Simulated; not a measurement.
CuC6 in space group P6/mmm (No. 191; C on 6j, Cu on 1b), LDA in a plane-wave PAW code, all energies at zero smearing, with the estimated change up to a 700 eV cutoff added, with one set of potentials and settings (totals compare only within such a set). Cell of 7 atoms (6 C, 1 Cu): -8010.664 eV.

| element | reference phase | E (eV/atom) |
|---|---|---|
| C | Fd-3m, 2 atoms in the cell | -242.9979 |
| Cu | Fm-3m, 1 atoms in the cell | -6555.7252 |

Formation energy per atom, worked out: (-8010.664 − 6×(-242.9979) − 1×(-6555.7252))/7 = 0.436 eV/atom (42 kJ per mol of atoms), at 0 K, without zero-point energy or fitted corrections.

The start of the workflow was typed in or built on a structure type; neither database checked (COD, Materials Project) lists it. Its standing as an ambient phase is unchecked. The LDA relaxation kept the symmetry of its start. At this level the phase is mechanically unstable. The run is not spin-polarised. The volume moved by -25 % from the start of the relaxation. Its formation energy is positive at this level, so the cell may be metastable or incomplete. The program gave a warning on the electronic state, which may not be the lowest. The references are the lowest solids computed at this level, not always the standard phases.

Potentials: the earlier of the program's two PAW sets. The files were generated under PBE; for other functionals the program regenerates the frozen cores, and for LDA and PBEsol the local potential too.
